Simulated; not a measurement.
Is this Sr4Ir stable against decomposition?

Level of theory: DFT PBE, scalar-relativistic, plane waves, PAW. Settings: cutoff 420 eV, Γ-centred meshes spaced at most about 0.3 Å⁻¹, and about 0.25 Å⁻¹ or finer for metals (2π included), Gaussian smearing. No spin polarisation.

Energies over the elements count from the elements' standard structures at the same level, with no fitted energy shifts.

Temperature and zero-point effects are left out. Spin–orbit coupling, which can matter for Ir, is left out.

The competitors are the elements and 1 reference phase of this chemical system (from databases or known types: SrIr2), relaxed at the same level; other known phases may be missing.

The candidate was reached from: SiF4 type (I-43m).

```
CELL_PARAMETERS angstrom
-3.74963 3.74963 3.74963
3.74963 -3.74963 3.74963
3.74963 3.74963 -3.74963
ATOMIC_POSITIONS crystal
Sr 0.45481 0.45481 0.45481
Sr 0.54519 0.00000 0.00000
Sr 0.00000 0.00000 0.54519
Sr 0.00000 0.54519 0.00000
Ir 0.00000 0.00000 0.00000
```

Problem. Where does it stand against these competitors?

Solution. Not stable. Its formation energy is 0.072 eV/atom. The lowest competing mixture at this composition is this:

```csv
phase,space group,source,share of atoms,ΔE_f (eV/atom)
Sr,-,element,0.7000,0.000
SrIr2,Fd-3m (No. 227),COD,0.3000,-0.255
```

The mixture lies at -0.076 eV/atom, and the candidate lies 148 meV/atom above it. The candidate matches no cell in the subsets of the Crystallography Open Database and the Materials Project at hand. It is metastable at best. Whether it is a true minimum wasn't tested by phonons.
